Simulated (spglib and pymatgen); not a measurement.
```
CELL_PARAMETERS angstrom
      2.47612     1.42959     5.43945
     -2.47612     1.42959     5.43945
      0.00000    -2.85918     5.43945
ATOMIC_POSITIONS crystal
  Cd 0.00000 0.00000 0.00000
  Cd 0.50000 0.50000 0.50000
  C  0.25000 0.25000 0.25000
  C  0.75000 0.75000 0.75000
  O  0.25000 0.98937 0.51063
  O  0.75000 0.01063 0.48937
  O  0.51063 0.25000 0.98937
  O  0.48937 0.75000 0.01063
  O  0.98937 0.51063 0.25000
  O  0.01063 0.48937 0.75000
```

Problem. Compute the reciprocal basis b1, b2, b3 (a_i·b_j = 2π δ_ij).

Solution. rows in 1/Å:
```
 1.2688   0.7325   0.3850
-1.2688   0.7325   0.3850
 0.0000  -1.4650   0.3850
```

Zone volume 2.147 Å⁻³.

Problem. Reduce the Γ-centred 8×8×8 Monkhorst–Pack mesh by symmetry and time reversal: how many points are left?

Solution. 65 of 512.

The structure is the DFT-relaxed one (GGA, GGA+U or r2SCAN) of Materials Project entry mp-4385. By spglib and pymatgen, symprec 0.01 Å.
